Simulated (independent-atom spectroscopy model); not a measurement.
X-ray reflectivity of CdTe / ZrO₂ / Ni / Si

Calculated: specular X-ray reflectivity by Parratt recursion with Névot-Croce roughness and Henke factors; no beam divergence or background; θ is the grazing angle of incidence, not 2θ. Photon energy 17479.3 eV; layers from the top.

```
layer  density (g/cm³)  thickness (nm)  roughness of its top (nm)
 CdTe              5.7            15.8                       0.92
 ZrO₂             5.16            2.35                       0.78
   Ni             8.44            17.7                       0.73
   Si             2.33       substrate                       0.68
```

| θ (°) | log₁₀ R |
| --- | --- |
| 0.06 | -0.01 |
| 0.07 | -0.02 |
| 0.08 | -0.02 |
| 0.09 | -0.02 |
| 0.1 | -0.03 |
| 0.11 | -0.03 |
| 0.12 | -0.04 |
| 0.13 | -0.05 |
| 0.14 | -0.07 |
| 0.15 | -0.13 |
| 0.16 | -0.35 |
| 0.17 | -0.46 |
| 0.18 | -0.22 |
| 0.19 | -0.25 |
| 0.2 | -0.53 |
| 0.21 | -1.57 |
| 0.22 | -1.98 |
| 0.23 | -2.43 |
| 0.24 | -1.82 |
| 0.25 | -1.26 |
| 0.26 | -1.18 |
| 0.27 | -1.40 |
| 0.28 | -2.02 |
| 0.29 | -4.03 |
| 0.3 | -2.45 |
| 0.31 | -2.35 |
| 0.32 | -2.71 |
| 0.33 | -2.58 |
| 0.34 | -2.14 |
| 0.35 | -1.99 |
| 0.36 | -2.09 |
| 0.37 | -2.45 |
| 0.38 | -3.34 |
| 0.39 | -3.70 |
| 0.4 | -2.99 |
| 0.41 | -2.95 |
| 0.42 | -3.20 |
| 0.43 | -3.23 |
| 0.44 | -2.89 |
| 0.45 | -2.71 |

The reflectivity stays below one half from 0.2° on. Away from its ends the grid shows 6 minima deeper than 0.02 in log₁₀ R, and log₁₀ R is -2.7 at 0.45°.
